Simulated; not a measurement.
CaTiO$_{3}$:
```
CaTiO3
1.0
    3.78444    -3.82426     0.00000
    3.78444     3.82426     0.00000
    0.00000     0.00000     7.63966
Ca Ti O
4 4 12
Direct
  0.51529   0.48471   0.25000
  0.48471   0.51529   0.75000
  0.00921   0.99079   0.25000
  0.99079   0.00921   0.75000
  0.00000   0.50000   0.50000
  0.00000   0.50000   0.00000
  0.50000   0.00000   0.50000
  0.50000   0.00000   0.00000
  0.94825   0.45838   0.25000
  0.05175   0.54162   0.75000
  0.45838   0.94825   0.75000
  0.54162   0.05175   0.25000
  0.29283   0.70717   0.04511
  0.70717   0.29283   0.95489
  0.70717   0.29283   0.54511
  0.29283   0.70717   0.45489
  0.20400   0.20400   0.00000
  0.79600   0.79600   0.00000
  0.79600   0.79600   0.50000
  0.20400   0.20400   0.50000
```

Relaxed with PBEsol. Special points in fractions of this cell's reciprocal vectors: Γ (0.000, 0.000, 0.000); Y (-0.500, 0.500, 0.000); C0 (-0.495, 0.505, 0.000); Σ0 (0.495, 0.495, 0.000); Z (0.000, 0.000, 0.500); A0 (0.495, 0.495, 0.500); E0 (-0.495, 0.505, 0.500); T (-0.500, 0.500, 0.500); S (0.000, 0.500, 0.000); R (0.000, 0.500, 0.500).

Q: List the band energies nearest the valence-band maximum at these points for PBEsol in a plane-wave PAW code.

A: In eV from the valence-band maximum; about four levels below and three above (degenerate sets whole), none deeper than 8.9 eV; points with the same levels are listed once.

| k | below | above |
|---|---|---|
| Γ | -0.22 -0.20 -0.17 -0.03 | 2.18 2.21 2.36 |
| Y | -0.45 -0.39 -0.30 -0.11 | 2.29 2.40 3.62 |
| Z | -0.35 -0.35 -0.34 -0.34 | 2.38 2.38 3.11 3.11 |
| A0 | -0.59 -0.59 -0.52 -0.52 | 3.19 3.19 3.31 3.31 |
| S | -0.57 -0.54 -0.44 -0.41 | 3.08 3.19 3.23 |
| R | -0.53 -0.53 -0.40 -0.40 | 3.57 3.57 3.60 3.60 |

Space group Cmcm. The workflow started from a Materials Project entry (that database holds measured and hypothetical structures alike); the Crystallography Open Database copy checked does not list it. COD files the formula under space group No. 11, 62, 65, 140, 221. Its standing as an ambient phase is unchecked. The PBEsol relaxation kept the symmetry of its start. At this level the phase is dynamically unstable (imaginary phonons). The run is not spin-polarised.

Potentials: the later of the program's two PAW sets.
